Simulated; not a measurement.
Starting cell, ZrN (rock salt):

```xyz
2
Lattice="0.0000 2.2976 2.2976 2.2976 0.0000 2.2976 2.2976 2.2976 0.0000" Properties=species:S:1:pos:R:3 pbc="T T T"
N      0.0000     0.0000     0.0000
Zr     2.2976     2.2976     2.2976
```

In this cell atom 1 (N, nearest neighbour Zr at 2.298 Å; its periodic images, 3.2 Å or more away, move with it) is moved by s along Cartesian x, unit vector (1.000, 0.000, 0.000); all other atoms and the cell stay fixed.

The numbers are results of PBE (plane waves to 420 eV, PAW, scalar-relativistic), not measurements. k mesh 14×14×14 (Γ-centred), Fermi-Dirac smearing 0.05 eV. The energy includes the smearing's −TS. Compression counts positive. Left out: 4 of 11 points, with atoms too close for the PAW data. With partly filled bands, energies and forces of such displacements shift with the k mesh and the smearing. The PAW data are the program's earlier set. ZrN is run without spin polarisation. ZrN was relaxed with its symmetry unable to fall. The zero of ΔE is the undisplaced structure.

| s (Å) | P (GPa) | ΔE (meV/cell) |
|---|---|---|
| -0.414 | (withheld) | 956 |
| -0.276 | 8.9 | 397 |
| -0.138 | (withheld) | 96 |
| 0.000 | 0.0 | 0 |
| 0.138 | (withheld) | 96 |
| 0.276 | 8.9 | 397 |
| 0.414 | (withheld) | 956 |

**Question.** Some entries are withheld; supply them.

**Answer.** 
- -0.414, P (GPa): 20.9
- -0.138, P (GPa): 2.2
- 0.138, P (GPa): 2.2
- 0.414, P (GPa): 20.9

(For displaced atoms, the force is minus the slope of the energy, and its curvature is a force constant, which sets phonon frequencies.)
